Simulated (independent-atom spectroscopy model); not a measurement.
# Angle-resolved photoemission from 3.7 nm GaAs on Al₂O₃

Calculated: angle-resolved photoelectron peak ratio of a uniform film on a substrate, with effective attenuation lengths from TPP-2M inelastic mean free paths (nominal band gaps) corrected for elastic scattering by the single-scattering albedo, Dirac-Hartree-Slater cross sections, magic-angle geometry in the dipole approximation. Angles are from the surface normal. Film GaAs (5.3 g/cm³) on Al₂O₃ (3.95 g/cm³), photon energy 1486.7 eV, peaks Ga 2p3/2 (film) and O 1s (substrate).

Attenuation lengths: 0.828 nm for the film peak in the film, 1.74 nm for the substrate peak in the film and 2.06 nm in the substrate.

The ratio is R = R∞·[1 − exp(−d/(L_f cos θ))]/exp(−d/(L_s cos θ)), with L_f and L_s the first two lengths and R∞ = 0.9276 the ratio of the bulk signals, which holds the third.

```csv
emission angle (°),film/substrate ratio
0,7.67
10,7.93
20,8.81
30,10.7
40,14.8
45,18.7
50,25.2
55,37.6
```
